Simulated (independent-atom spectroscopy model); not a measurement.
**X-ray reflectivity of ZnSe / V / Al₂O₃**

Calculated: specular X-ray reflectivity by Parratt recursion with Névot-Croce roughness and Henke factors; no beam divergence or background; θ is the grazing angle of incidence, not 2θ. Photon energy 6930.3 eV; layers from the top.

```
layer  density (g/cm³)  thickness (nm)  roughness of its top (nm)
 ZnSe             5.04            47.1                       0.18
    V             5.95            3.46                       0.21
Al₂O₃             3.95       substrate                       0.11
```

```tsv
θ (°)	log₁₀ R
0.07	-0.01
0.09	-0.01
0.11	-0.01
0.13	-0.01
0.15	-0.02
0.17	-0.02
0.19	-0.02
0.21	-0.03
0.23	-0.03
0.25	-0.03
0.27	-0.04
0.29	-0.05
0.31	-0.06
0.33	-0.09
0.35	-0.20
0.37	-0.59
0.39	-0.76
0.41	-1.13
0.43	-0.94
0.45	-1.33
0.47	-1.62
0.49	-1.27
0.51	-1.41
0.53	-2.04
0.55	-1.85
0.57	-1.56
0.59	-1.72
0.61	-2.35
0.63	-2.27
0.65	-1.86
0.67	-1.89
0.69	-2.35
0.71	-2.86
0.73	-2.24
0.75	-2.07
0.77	-2.27
0.79	-2.95
0.81	-2.84
0.83	-2.36
0.85	-2.32
```

The reflectivity stays below one half from 0.37° on. Away from its ends the grid shows 6 minima deeper than 0.02 in log₁₀ R, and log₁₀ R is -2.3 at 0.85°.
